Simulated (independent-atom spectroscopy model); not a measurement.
## PW: core-loss edges

Material: PW, density 12.399 g/cm³ (from a cell in the Crystallography Open Database). Simulated for a thin specimen: atoms × partial cross section (first Born approximation, Dirac-Hartree-Slater continuum), single scattering, no white lines or giant resonances. The tabulated P 2p energy lies about 5 eV above that of elemental phosphorus, near the values of phosphates. Listed are K, p, d and f edges from 35 to 3200 eV; where a pair is split by more than 0.35 of the window only the lower edge is given, and overlap of windows is ignored.

Conditions: 200 keV beam, collection semi-angle 50 mrad, window 50 eV.

```tsv
edge (eV)	assignment	relative intensity	cross section (b)
37	W O2,3	100.0	141000
135	P L2,3	31.4	44300
244	W N4,5	2.7	3780
424	W N3	0.63	896
1809	W M5	0.13	180
2146	P K	0.036	51.3
2281	W M3	0.040	56.2
```

Problem. How do the shares of the listed intensity compare with the atomic fractions?

Solution. W: 76.7 % of the intensity, 50.0 % of the atoms; P: 23.3 % of the intensity, 50.0 % of the atoms. Partial cross sections fall steeply with edge energy.
